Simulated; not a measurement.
## KCaBr₃: energy along a strain

KCaBr₃, Cm, a = 8.118 Å, b = 8.123 Å, c = 5.770 Å, β = 91.2°. The structure is a Materials Project entry; whether it is the stable form wasn't checked. The program: PBE, PAW, 420 eV, Γ-centred 4×4×4 mesh on 5 atoms, Gaussian smearing 0.05 eV; no spin polarisation. Cell vectors (Å): 4.059 -4.062 0.048; 4.059 4.062 0.048; 0.054 0.000 5.770. The cell is strained by x per cent times the pattern (1 -1 0 0 0 0) in the order xx yy zz yz xz xy (engineering shears), with fractional coordinates held. y is the free energy over the start, V0 = 38.044 Å³/atom. Points with a strain past 8.5 % were computed too (5) and aren't used here.

```
x (%) y (meV/atom)
-7.50             ?
-3.75          4.56
 0.00          0.00
 3.75          4.60
 7.50         18.97
```

Task: Fit y = c2 x² + c3 x³ to the other rows, get the stiffness along the pattern, and predict the missing energy.

Result: Least squares on the rows shown. y = 0.32739 x² + 0.0012858 x³. The clamped-ion stiffness p·C·p = 2 × 3.274 eV × 160.2 / 38.044 Å³ = 28 GPa. At x = -7.50 the fit asked for gives 17.87 meV/atom. The run gave 19.29 meV/atom, so the fit is 1.42 meV/atom too low, 7.4 % of the span of the series, against an rms of 0.04 meV/atom on the fitted rows. The row lies outside the fitted range. With a term in x⁴ added, a fit to the same known rows (none to spare) predicts 18.65 meV/atom, which recovers part of the miss; the known rows don't hold the rest.

Cost: 10 runs of about 3 core-minutes in all, on Intel Xeon Processor @ 2.50GHz (Skylake/Cascade Lake) (shared hosts).